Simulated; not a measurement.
# Formation energy of PaS (NiAs-type structure)

Computed with an electronic-structure code (plane waves, PAW, 420 eV cutoff): PBEsol, scalar-relativistic, collinear spin, 10×10×4 k-mesh, Gaussian smearing of 0.05 eV. The datasets are the program's generated set soft_2.

This is a trial structure: such lanthanide and actinide compounds mostly take the rock-salt structure.

Symmetry: P6_3/mmc, No. 194, hexagonal system. Conventional cell: a = 3.448 Å, b = 3.448 Å, c = 7.795 Å, α = 90.00°, β = 90.00°, γ = 120.00°. Pa (site symmetry -3m) is surrounded by 6 S at 2.79 Å. Around S (site symmetry -6m2) lie 6 Pa at 2.79 Å. (Shells end 15 % past the nearest neighbour.)

The elements were computed in their standard states with the same datasets, cutoff and functional (metals past bismuth relaxed, though not below 94.5 % of their measured volumes, the rest of the way estimated from pressure and bulk modulus). Total energies depend on the potentials used, so only differences within one code and one set of settings carry meaning.

Energy of the relaxed cell (4 atoms, smearing extrapolated to zero): -28709.589 eV. Elements, in eV/atom: Pa -13466.883, S -884.892.

**Question.** What is the formation energy?

**Answer.** [-28709.589 − (2 × -13466.883 + 2 × -884.892)] / 4 = -1.51 eV/atom, or -146 kJ per mole of atoms.

The value is for 0 K, without zero-point energy. Uncorrected semilocal values for oxides, chalcogenides and halides often miss by tenths of an eV an atom. A negative value shows stability against the elements alone, not against other compounds or structures.

No spin–orbit coupling, a notable omission for heavy elements. The run wasn't fully tested for a lower electronic state. The starting moments died out; a magnetic state reached from other starts isn't excluded.

Run times: 5 of the runs behind this (inputs of 4 atoms) took 13 to 16 s of wall time each (median 15 s), on 4 threads of Arm Neoverse V2. Launch command: `dft run input.yaml --threads 4 --pin off --max-ram 4096MiB --backend cpu --events-out ev --progress --plain --runs-dir out`. The hosts were shared, so the times are rough. The program was a development build.
